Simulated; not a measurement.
## Notes on MgS

```
Mg S
1.0
     0.00000    2.65075    2.65075
     2.65075    0.00000    2.65075
     2.65075    2.65075    0.00000
Mg S
1 1
Direct
  0.00000 0.00000 0.00000
  0.50000 0.50000 0.50000
```

Single point with r2SCAN, no spin polarisation. Cutoff 500 eV, PAW datasets, 8×8×8 Γ-centred k mesh, cold filling (width 0.0729 eV).

- Charges: Bader charges in e: Mg +1.71, S -1.71. In the mean Mg gives up most and S takes most.
- Formation energy: -1.66 eV an atom against the elements' usual phases (free molecules for gases, crystals otherwise, with no correction for O₂ or N₂), so it is bound against them; other compounds may still compete. Relaxing would lower it.
- Stress: The pressure is -4.0 GPa (compression positive), so with the atoms held at these fractions the cell would first shrink.
- Electronic structure: The gap is 3.34 eV, indirect (the least direct gap found is 4.19 eV).
- Band edges: Within 0.7 eV of the edges, the states project mainly on S p (98 %) below the gap and on Mg s (80 %) above it.

Origin: a known structure type with other elements, at an estimated volume, so it need not be a known compound.

Timing: the run behind this (2 atoms in its input) took 11 s of wall time on one thread (processor not recorded). The program was a development build.
